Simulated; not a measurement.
AgI:
```yaml
crystal:
  lattice:
    - [4.56036, 0.00000, 0.00000]
    - [-2.28018, 3.94938, 0.00000]
    - [0.00000, 0.00000, 7.45149]
  atoms:
    - { symbol: Ag, position: [0.33333, 0.66667, 0.00240] }
    - { symbol: Ag, position: [0.66667, 0.33333, 0.50240] }
    - { symbol: I, position: [0.33333, 0.66667, 0.37750] }
    - { symbol: I, position: [0.66667, 0.33333, 0.87750] }
```

Tensor components refer to the Cartesian frame of this cell.

Problem. Give the high-frequency dielectric tensor and the Born effective charge tensors of the independent atoms from DFPT, DFT-PBEsol with PAW potentials.

Solution. 
ε∞:
```
5.46  0.00  0.00
0.00  5.46  0.00
0.00  0.00  5.53
```
Z* of atom 1 (Ag), rows: field, columns: displacement, in e:
```
1.16  0.00  0.00
0.00  1.16  0.00
0.00  0.00  1.20
```
Z* of atom 3 (I), rows: field, columns: displacement, in e:
```
-1.16   0.00   0.00
 0.00  -1.16   0.00
 0.00   0.00  -1.20
```

Space group P6_3mc (wurtzite). Symmetry was held in the PBEsol relaxation. The run is not spin-polarised. Spin–orbit coupling is left out wherever it is not named.

Potentials: the earlier of the program's two PAW sets. The files were generated under PBE; for other functionals the program regenerates the frozen cores, and for LDA and PBEsol the local potential too.
